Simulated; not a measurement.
## Scan of one atom of the cell for TiPbO3 (tetragonal-perovskite type, space group P4mm)

Starting cell, TiPbO₃ (tetragonal-perovskite type, space group P4mm):

```yaml
crystal:
  lattice:
    - [3.83823, 0.00000, 0.00000]
    - [0.00000, 3.83823, 0.00000]
    - [0.00000, 0.00000, 4.78543]
  atoms:
    - { symbol: Ti, position: [0.50000, 0.50000, 0.48123] }
    - { symbol: Pb, position: [0.00000, 0.00000, 0.04021] }
    - { symbol: O, position: [0.50000, 0.50000, 0.84479] }
    - { symbol: O, position: [0.50000, 0.00000, 0.36989] }
    - { symbol: O, position: [0.00000, 0.50000, 0.36989] }
```

In each cell atom 4 (O, nearest neighbour Ti at 1.992 Å; its periodic images, 3.8 Å or more away, move with it) moves by s·(0.000, 0.964, 0.268) (towards the nearest neighbour), the rest being held.

Method: PBE (plane waves to 420 eV, PAW, scalar-relativistic). k mesh 7×7×6 (Γ-centred), Fermi-Dirac smearing 0.05 eV. E stands for the smeared free energy. Stress and pressure are positive under compression. F∥ is the force on the atom along that direction. F⊥ is the part of the force across the line. Spin-orbit coupling is left out, though Pb is heavy. The PAW data are the program's earlier set. TiPbO3 is run without spin polarisation. TiPbO3 was relaxed with its symmetry unable to fall. ΔE is measured from the undisplaced structure.

| s (Å) | ΔE (eV/cell) | F∥ (eV/Å) | |F⊥| (eV/Å) | P (GPa) |
|---|---|---|---|---|
| -0.200 | 0.2141 | 2.244 | 0.581 | 2.35 |
| -0.160 | 0.1347 | 1.732 | 0.394 | 1.49 |
| -0.120 | 0.0749 | 1.265 | 0.251 | 0.83 |
| -0.080 | 0.0331 | 0.830 | 0.143 | 0.36 |
| -0.040 | 0.0083 | 0.414 | 0.062 | 0.08 |
| 0.000 | 0.0000 | 0.000 | 0.000 | -0.01 |
| 0.040 | 0.0085 | -0.428 | 0.047 | 0.12 |
| 0.080 | 0.0347 | -0.889 | 0.087 | 0.45 |
| 0.120 | 0.0804 | -1.406 | 0.122 | 1.01 |
| 0.160 | 0.1482 | -2.001 | 0.156 | 1.81 |
| 0.200 | 0.2418 | -2.701 | 0.192 | 2.86 |

Summary:

The energy at s = 0.200 Å comes out as 241.8 meV/cell. The force along the line at s = -0.200 Å is 2.24 eV/Å and the force constant k = d²E/ds² at s = 0 (finite differences) is 10.4 eV/Å². Symmetry of the curve: not even: the positive side lies higher at ±0.200 Å. Shape of the curve: a single well with its minimum at or next to zero displacement. Harmonic estimate at the end of the scan: ½ks² = 208.9 meV/cell against the computed 241.8 meV/cell, so the well is stiffer than harmonic there.

(For displaced atoms, the force is minus the slope of the energy, and its curvature is a force constant, which sets phonon frequencies.)
